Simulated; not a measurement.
Rb2PtCl6 in space group Fm-3m (No. 225; Rb on 8c, Pt on 4a, Cl on 24e) at seven volumes, plane-wave PAW r²SCAN, shape and atoms relaxed at each. One row is withheld.

| V (Å³/atom) | P (GPa) |
|---|---|
| 25.181 | 1.96 |
| 26.011 | 1.15 |
| 26.841 | 0.51 |
| 27.671 | 0.00 |
| 28.501 | -0.40 |
| 29.331 | ? |
| 30.162 | -0.97 |

Q: Fit the shown pressures and predict the withheld one.

A: Third-order Birch–Murnaghan: P = (3/2)B₀(x^(7/2) − x^(5/2))[1 + (3/4)(B′ − 4)(x − 1)] with x = (V₀/V)^(2/3). Least squares on the six rows gives V₀ = 27.671 Å³/atom, B₀ = 15.12 GPa, B′ = 6.81. At V = 29.331, x = 0.9619 and P = -0.72 GPa. The run itself gave -0.72 GPa.

The first step of the workflow began from a Materials Project structure, measured or hypothetical; the Crystallography Open Database files this formula in space group No. 225, but the cells were not matched. Whether it is the stable phase at ambient conditions was not checked. Symmetry was held in the r²SCAN relaxation; whether a distortion lowers the energy is not shown. The run is not spin-polarised. Spin–orbit coupling is left out wherever it is not named.

Potentials: the later of the program's two PAW sets.
